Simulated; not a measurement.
SmRh:
```
SmRh
1.0
    3.41734     0.00000     0.00000
    0.00000     3.41734     0.00000
    0.00000     0.00000     3.41734
Sm Rh
1 1
Direct
  0.50000   0.50000   0.50000
  0.00000   0.00000   0.00000
```
Starting moments (μB, in the order of the atoms Sm Rh): 5.7 -0.3.

Relaxed with PBEsol.

Task: Map the electron localisation function on the plane through (0.500, 0.500, 0.500) spanned by u = [1, 0, 0] and v = [0, 1, 1] in lattice vectors, from DFT-PBEsol with PAW potentials.

Result: x is the fraction of u, y of v (the angle between them is 90°; rows are the nearest grid lines); atoms in the plane: Sm at (0.00, 0.00), Rh at (0.50, 0.50).
```
y \ x   0.000  0.118  0.176  0.294  0.353  0.471  0.529  0.647  0.706  0.824  0.882   1.00
------  -----  -----  -----  -----  -----  -----  -----  -----  -----  -----  -----  -----
1.00    0.000  0.460  0.750  0.554  0.224  0.065  0.065  0.224  0.554  0.750  0.460  0.000
0.917   0.465  0.727  0.770  0.423  0.161  0.098  0.098  0.161  0.423  0.770  0.727  0.465
0.833   0.758  0.676  0.535  0.162  0.134  0.235  0.235  0.134  0.162  0.535  0.676  0.758
0.750   0.234  0.173  0.145  0.199  0.246  0.271  0.271  0.246  0.199  0.145  0.173  0.234
0.708   0.132  0.144  0.175  0.255  0.278  0.311  0.311  0.278  0.255  0.175  0.144  0.132
0.625   0.283  0.272  0.255  0.381  0.531  0.663  0.663  0.531  0.381  0.255  0.272  0.283
0.542   0.351  0.253  0.217  0.523  0.689  0.777  0.777  0.689  0.523  0.217  0.253  0.351
0.458   0.351  0.253  0.217  0.523  0.689  0.777  0.777  0.689  0.523  0.217  0.253  0.351
0.375   0.283  0.272  0.255  0.381  0.531  0.663  0.663  0.531  0.381  0.255  0.272  0.283
0.292   0.132  0.144  0.175  0.255  0.278  0.311  0.311  0.278  0.255  0.175  0.144  0.132
0.250   0.234  0.173  0.145  0.199  0.246  0.271  0.271  0.246  0.199  0.145  0.173  0.234
0.167   0.758  0.676  0.535  0.162  0.134  0.235  0.235  0.134  0.162  0.535  0.676  0.758
0.0833  0.465  0.727  0.770  0.423  0.161  0.098  0.098  0.161  0.423  0.770  0.727  0.465
0.000   0.000  0.460  0.750  0.554  0.224  0.065  0.065  0.224  0.554  0.750  0.460  0.000
```

The density is the valence pseudo-density with augmentation charge, so density and ELF within about 1 Å of a nucleus are not all-electron values.

Space group Pm-3m (CsCl type). The workflow started from an entry of the Crystallography Open Database (COD). Whether it is the stable phase at ambient conditions was not checked. The PBEsol relaxation kept the symmetry of its start; its stability against distortions is not shown here. The final state is ferromagnetic, chosen from 4 collinear starts compared on coarse meshes (ties went to the first, and starts can fall back to one state), not a proven ground state. The 4f shell is in the valence, and the state reached may lie above the lowest one. No Hubbard U is applied. Spin–orbit coupling is left out wherever it is not named.

Potentials: the later of the program's two PAW sets.
